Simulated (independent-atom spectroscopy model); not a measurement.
# GdZn₂: electron backscattering and penetration

Material: GdZn₂, density 7.916 g/cm³ (from a DFT-relaxed cell). Monte Carlo simulation with 6000 electron tracks, free-atom Dirac elastic cross sections and the Joy-Luo stopping power; no straggling, secondaries or channelling.

Beam tilt 0° from the normal.

| beam (keV) | backscatter coefficient | mean exit energy / beam energy | depth holding 99 % of tracks (nm) | median deposition depth (nm) | radius holding 90 % of exits (nm) |
| --- | --- | --- | --- | --- | --- |
| 7 | 0.37 | 0.73 | 230 | 68 | 120 |
| 10 | 0.38 | 0.72 | 400 | 120 | 210 |
| 30 | 0.39 | 0.73 | 2300 | 690 | 1300 |

Run: 1.7 s of CPU time on 1 thread of Intel(R) Xeon(R) Processor @ 2.60GHz (shared host), peak memory 0.87 GiB.
